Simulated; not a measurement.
Cs2YAgCl6:
```cif
data_AgCl6Cs2Y
_chemical_formula_sum 'Cs2 Y1 Ag1 Cl6'
_space_group_name_H-M_alt 'P 1'
_space_group_IT_number 1
_cell_length_a 7.47629
_cell_length_b 7.47629
_cell_length_c 7.47629
_cell_angle_alpha 60.000
_cell_angle_beta 60.000
_cell_angle_gamma 60.000
loop_
_space_group_symop_operation_xyz
  'x, y, z'
loop_
_atom_site_label
_atom_site_type_symbol
_atom_site_fract_x
_atom_site_fract_y
_atom_site_fract_z
_atom_site_occupancy
Cs1 Cs 0.75000 0.75000 0.75000 1
Cs2 Cs 0.25000 0.25000 0.25000 1
Y1 Y 0.50000 0.50000 0.50000 1
Ag1 Ag 0.00000 0.00000 0.00000 1
Cl1 Cl 0.74653 0.25347 0.25347 1
Cl2 Cl 0.25347 0.74653 0.74653 1
Cl3 Cl 0.25347 0.74653 0.25347 1
Cl4 Cl 0.74653 0.25347 0.74653 1
Cl5 Cl 0.25347 0.25347 0.74653 1
Cl6 Cl 0.74653 0.74653 0.25347 1
```

This is the PBEsol-relaxed structure.

### Question
All from PBEsol in a plane-wave PAW code, unless another level is named. Estimate the electronic dielectric constant ε∞ (DFPT).

### Answer
3.32.

### Question
Give the Bader charges.

### Answer
Cs +0.87, Y +2.05, Ag +0.59, Cl -0.73 e.

Space group Fm-3m. The workflow started from a Materials Project entry (that database holds measured and hypothetical structures alike); the Crystallography Open Database copy checked does not list it. Its standing as an ambient phase is unchecked. Symmetry was held in the PBEsol relaxation; its stability against distortions is not shown here. The run is not spin-polarised. Scalar-relativistic: spin–orbit coupling is off unless named, which matters more the heavier the elements.

Potentials: the later of the program's two PAW sets.
